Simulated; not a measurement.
W2CS2:
```xyz
5
Lattice="3.0950 0.0000 0.0000 -1.5475 2.6803 0.0000 0.0000 0.0000 38.0000" Properties=species:S:1:pos:R:3 pbc="T T F"
S      0.0000     1.7869    16.0679
W      1.5475     0.8934    17.6727
C      0.0000     0.0000    19.0388
W      0.0000     1.7869    20.2987
S      0.0000     0.0000    21.9321
```
Free-standing layer in the xy plane with vacuum along z and no interaction between images.

Relaxed with PBE. Special points in fractions of this cell's reciprocal vectors: Γ (0.000, 0.000, 0.000); M (0.500, 0.000, 0.000); K (0.333, 0.333, 0.000).

Task: List the band energies nearest the Fermi level at these points for plane-wave PAW PBE with spin–orbit coupling.

Result: In eV from the Fermi level; about four levels below and three above (degenerate sets whole), none deeper than 8.9 eV; points with the same levels are listed once.

```
k                    below                above
-  -----------------------  -------------------
Γ  -0.55 -0.55 -0.53 -0.53  1.25 1.25 1.39 1.39
M  -1.84 -1.84 -0.39 -0.39  1.97 1.97 2.19 2.19
K  -3.60 -3.52 -0.96 -0.57       0.45 0.54 0.64
```

Space group P3m1 (M2XT2 MXene (mixed sites)-type). The layer was typed in or built on a layer type; whether it exists free-standing was not checked. The PBE relaxation kept the symmetry of its start; whether a distortion lowers the energy is not shown. No spin polarisation was allowed.

Potentials: the later of the program's two PAW sets.
